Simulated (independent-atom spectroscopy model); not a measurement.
**X-ray reflectivity of NiO / Sn / SiO₂**

Model calculation of the specular X-ray reflectivity by Parratt recursion with Névot-Croce roughness and Henke factors; no beam divergence or background; θ is the grazing angle of incidence, not 2θ. Photon energy 17479.3 eV; layers from the top.

| layer | density (g/cm³) | thickness (nm) | roughness of its top (nm) |
| --- | --- | --- | --- |
| NiO | 6.27 | 14.1 | 0.66 |
| Sn | 7.21 | 14.8 | 0.73 |
| SiO₂ | 2.2 | substrate | 0.63 |

(θ (°), log₁₀ R): (0.070, -0.01), (0.090, -0.02), (0.110, -0.02), (0.130, -0.04), (0.150, -0.06), (0.170, -0.34), (0.190, -0.71), (0.210, -1.51), (0.230, -1.37), (0.250, -1.52), (0.270, -2.58), (0.290, -1.79), (0.310, -2.15), (0.330, -3.05), (0.350, -2.25), (0.370, -2.53), (0.390, -3.57), (0.410, -2.68), (0.430, -2.78), (0.450, -3.94), (0.470, -3.18), (0.490, -3.06), (0.510, -3.81), (0.530, -3.78), (0.550, -3.35), (0.570, -3.76), (0.590, -4.69), (0.610, -3.76), (0.630, -3.86), (0.650, -4.97), (0.670, -4.27), (0.690, -4.06), (0.710, -4.66), (0.730, -5.08), (0.750, -4.40), (0.770, -4.64), (0.790, -5.95), (0.810, -4.87), (0.830, -4.77), (0.850, -5.52)

The reflectivity stays below one half from 0.17° on. Away from its ends the grid shows 10 minima deeper than 0.02 in log₁₀ R, and log₁₀ R is -5.5 at 0.85°. Above the critical angle this step would barely resolve the fastest fringes.
